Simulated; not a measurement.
## GdTiSi

Method: r²SCAN, scalar-relativistic; collinear spin; PAW, 500 eV, 8×8×4 k-mesh, Gaussian smearing of 0.05 eV. The datasets are the program's generated set soft_2.

```
Gd Ti Si
1.0
     4.02332    0.00000    0.00000
     0.00000    4.02332    0.00000
     0.00000    0.00000    7.78348
Gd Ti Si
2 2 2
Direct
  0.50000 0.00000 0.64745
  0.00000 0.50000 0.35255
  0.00000 0.00000 0.00000
  0.50000 0.50000 0.00000
  0.50000 0.00000 0.23040
  0.00000 0.50000 0.76960
```

The chain of runs began from a cell as deposited in COD, expanded in volume.


The run above is the reference. 

| keys changed | outcome | ΔE (meV/atom) | P (GPa) | gap on the mesh (eV) | cell moment (μB) | largest force component (eV/Å) | SCF iterations | rough core-seconds | new warnings |
| --- | --- | --- | --- | --- | --- | --- | --- | --- | --- |
| none (reference) | converged | 0.0 | 0.0 | metal | 13.32 | 0.000 | – | – | – |
| scf.mixing.algorithm: "msr1"; scf.mixing.beta: 0.7; scf.mixing.ndim: 16 | converged | 0.0 | 0.0 | metal | 13.32 | 0.000 | 27 | 190 | – |

ΔE is the energy with the smearing extrapolated to zero. It is left out where the change alters the Hamiltonian or the spin treatment. The varied runs start from atomic densities (corrected by the program's trained start where that serves), with the default search for lower states unless a row changes it, while the reference went on from a saved state, so a magnet may end in another state whatever the setting.

**Question.** What happens with these changes: hamiltonian.xc: "r2scan" → "pbe"?

**Answer.** outcome converged, P (GPa) -0.4, gap on the mesh (eV) metal, cell moment (μB) 13.98, largest force component (eV/Å) 0.263, SCF iterations 20, rough core-seconds 90.

**Question.** What happens with these changes: scf.occupations.method: "gaussian" → "cold"?

**Answer.** outcome converged, ΔE (meV/atom) -0.1, P (GPa) 0.0, gap on the mesh (eV) metal, cell moment (μB) 13.33, largest force component (eV/Å) 0.006, SCF iterations 26, rough core-seconds 200.

2 further runs (cut off, refused for memory, with changed atoms or starts, or in doubt) are left out.

Of the reference: Without a U the 4f levels of Gd lie too near the Fermi level, so their share of the states there, and what hangs on it, is overstated. For elements this heavy, spin–orbit coupling would shift levels and gaps; it isn't included here. The run wasn't fully tested for a lower electronic state. Site moments are of spin, integrated over atomic spheres.

Hardware for the timed run behind this: 4 threads of Arm Neoverse V2. The host was shared, and the program was a development build.
